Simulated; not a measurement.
Ir₃W (Cu3Au type, space group No. 221) at seven volumes, the unnamed program at the PBEsol level (PAW), scaled uniformly. One row is withheld.

```
V (Å³/atom)  P (GPa)
-----------  -------
13.042         45.02
13.472         27.36
13.902             ?
14.332          0.00
14.762        -10.50
15.192        -19.30
15.622        -26.67
```

Task: Fit the shown pressures and predict the withheld one.

Result: Third-order Birch–Murnaghan: P = (3/2)B₀(x^(7/2) − x^(5/2))[1 + (3/4)(B′ − 4)(x − 1)] with x = (V₀/V)^(2/3). Least squares on the six rows gives V₀ = 14.332 Å³/atom, B₀ = 380.6 GPa, B′ = 4.80. At V = 13.902, x = 1.0205 and P = 12.47 GPa. The run itself gave 12.50 GPa.

Space group Pm-3m (Cu3Au type). The cell is a constructed one: a structure type filled with these elements; neither database checked (COD, Materials Project) lists it. COD files the formula under space group No. 194. Whether it is the stable phase at ambient conditions was not checked. Symmetry was held in the PBEsol relaxation; whether a distortion lowers the energy is not shown. The run is not spin-polarised. Scalar-relativistic: spin–orbit coupling is off unless named, which matters more the heavier the elements.

Potentials: the earlier of the program's two PAW sets. The files were generated under PBE; for other functionals the program regenerates the frozen cores, and for LDA and PBEsol the local potential too.
